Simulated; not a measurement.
AgI:
```cif
data_Ag2I2
_chemical_formula_sum 'Ag2 I2'
_space_group_name_H-M_alt 'P63/mmc'
_space_group_IT_number 194
_space_group_name_Hall '-P 6c 2c'
_cell_length_a 4.48869
_cell_length_b 4.48869
_cell_length_c 6.76058
_cell_angle_alpha 90.000
_cell_angle_beta 90.000
_cell_angle_gamma 120.000
loop_
_atom_site_label
_atom_site_type_symbol
_atom_site_symmetry_multiplicity
_atom_site_Wyckoff_symbol
_atom_site_fract_x
_atom_site_fract_y
_atom_site_fract_z
_atom_site_occupancy
Ag1 Ag 2 a 0.00000 0.00000 0.00000 1
I1 I 2 c 0.33333 0.66667 0.25000 1
```

Relaxed at zero pressure with PBE in a plane-wave PAW code.

**Question.** The volume is lowered by 9 % and shape and atoms relax at that volume. What pressure results, and how do the axes share the change?

**Answer.** 4.2 GPa; a -2.4 %, b -2.4 %, c -4.4 %; the energy rises by 32 meV/atom.

**Question.** The gap sampled on the k-mesh is 0.79 eV before. And after?

**Answer.** 0.86 eV.

**Question.** Give the new structure.

**Answer.** 
Space group P6₃/mmc (No. 194); a = b = 4.380 Å, c = 6.460 Å, α = β = 90.00°, γ = 120.00°

| atom | site | symmetry | x | y | z |
|---|---|---|---|---|---|
| Ag | 2a | -3m. | 0.0000 | 0.0000 | 0.0000 |
| I | 2c | -6m2 | 0.3333 | 0.6667 | 0.2500 |

The phase is kept; no other phase was compared at this pressure.

Space group P6_3/mmc (NiAs type). The start of the workflow was typed in or built on a structure type; neither database checked (COD, Materials Project) lists it. It is not the phase usual at ambient conditions (space group No. 186, 216). The PBE relaxation kept the symmetry of its start; whether a distortion lowers the energy is not shown. No spin polarisation was allowed. Spin–orbit coupling is left out wherever it is not named.

Potentials: the later of the program's two PAW sets.
